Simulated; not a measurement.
Here is the system:

In2Se3:
Space group P-3m1 (No. 164); a = b = 3.946 Å, c = 9.585 Å, α = β = 90.00°, γ = 120.00°

| atom | site | symmetry | x | y | z |
|---|---|---|---|---|---|
| In | 2d | 3m. | 0.3333 | 0.6667 | 0.1928 |
| Se | 1a | -3m. | 0.0000 | 0.0000 | 0.0000 |
| Se | 2d | 3m. | 0.6667 | 0.3333 | 0.3326 |

This is the PBEsol-relaxed structure.

**Question.** All from the unnamed program at the PBEsol level (PAW), unless another level is named. Estimate the electronic character.

**Answer.** metallic (no gap).

**Question.** What about the density of states at the Fermi level?

**Answer.** 0.03 states/eV per atom (mean over ±0.08 eV).

**Question.** And the formation energy from the elements (no fitted shifts)?

**Answer.** -0.47 eV/atom.

The cell is a constructed one: a structure type filled with these elements; neither database checked (COD, Materials Project) lists it. COD files the formula under space group No. 160, 166, 169, 170. Its standing as an ambient phase is unchecked. The PBEsol relaxation kept the symmetry of its start. At this level the phase is dynamically unstable (imaginary phonons). A small band overlap can be real or an error of a semilocal functional. The references are the lowest solids computed at this level, not always the standard phases. Spin–orbit coupling is left out wherever it is not named.

Potentials: the earlier of the program's two PAW sets. The files were generated under PBE; for other functionals the program regenerates the frozen cores, and for LDA and PBEsol the local potential too.
